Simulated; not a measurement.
A starting guess for GaN:

```
CELL_PARAMETERS angstrom
      0.00000     2.06845     2.06845
      2.06845     0.00000     2.06845
      2.06845     2.06845     0.00000
ATOMIC_POSITIONS crystal
  N  0.00000 0.00000 0.00000
  Ga 0.50000 0.50000 0.50000
```

Task: What pressure does r²SCAN in a plane-wave PAW code find here?

Result: 16.0 GPa.

Task: Cell and atoms are relaxed under the start's symmetry. What changes?

Result: The volume grows by 5.9 % and the energy changes by -25 meV/atom; space group Fm-3m. Structure at the end of this first relaxation, on a 10×10×10 k-mesh:
```
CELL_PARAMETERS angstrom
      0.00000     2.10838     2.10838
      2.10838     0.00000     2.10838
      2.10838     2.10838     0.00000
ATOMIC_POSITIONS crystal
  N  0.00000 0.00000 0.00000
  Ga 0.50000 0.50000 0.50000
```

This is a known high-pressure phase of the composition, computed here at zero pressure and temperature. The r²SCAN relaxation kept the symmetry of its start; its stability against distortions is not shown here.

Potentials: the later of the program's two PAW sets.
